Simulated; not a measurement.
Li2S:
```
Li2S
1.0
    0.00000     2.85282     2.85282
    2.85282     0.00000     2.85282
    2.85282     2.85282     0.00000
Li S
2 1
Direct
  0.25000   0.25000   0.25000
  0.75000   0.75000   0.75000
  0.00000   0.00000   0.00000
```

Relaxed with PBE.

Problem. Give the optical modes at the zone centre with their infrared and Raman activity from DFPT, PBE in a plane-wave PAW code.

Solution. Transverse frequencies, without the LO–TO term; a row sums one degenerate level.

```tsv
ω (cm⁻¹)	degeneracy	IR ((D/Å)²/amu)	Raman (Å⁴/amu)	activity	symmetry
319	3	25.84	0	IR	T1u
372	3	0.00	9.5	Raman	T2g
```

Problem. How high does the top mode go among those that the LO–TO term moves?

Solution. 451 cm⁻¹ for q along x.

Space group Fm-3m (anti-fluorite). The cell was relaxed with PBE under the symmetry of its start; phonons on a q-mesh show no instability.

Potentials: the later of the program's two PAW sets.
